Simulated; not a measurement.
A scan (energy over volume and axial ratio; atoms clamped) gave these values. Method: PBE (plane waves to 420 eV, PAW, scalar-relativistic).

Shear modulus C′ = (C11 − C12)/2 (fit, atoms clamped): 89 GPa

Task: Of these crystals, all scanned alike, which one is it?
(A) Mg₂Si (antifluorite type, space group Fm-3m)
(B) CdS (zinc blende)
(C) MgO (rock salt)
(D) CsSnBr₃ (cubic perovskite)

Result: C, MgO (rock salt). The others have, for the shear modulus C′ = (C11 − C12)/2: CsSnBr3 18 GPa, CdS 10 GPa, Mg2Si 46 GPa

All were relaxed with their symmetry unable to fall. CsSnBr3 was held in the cubic perovskite structure, its known high-temperature phase, which distorts on cooling.

(Under strain, the slope of the energy per volume gives the stress and its curvature an elastic modulus.)
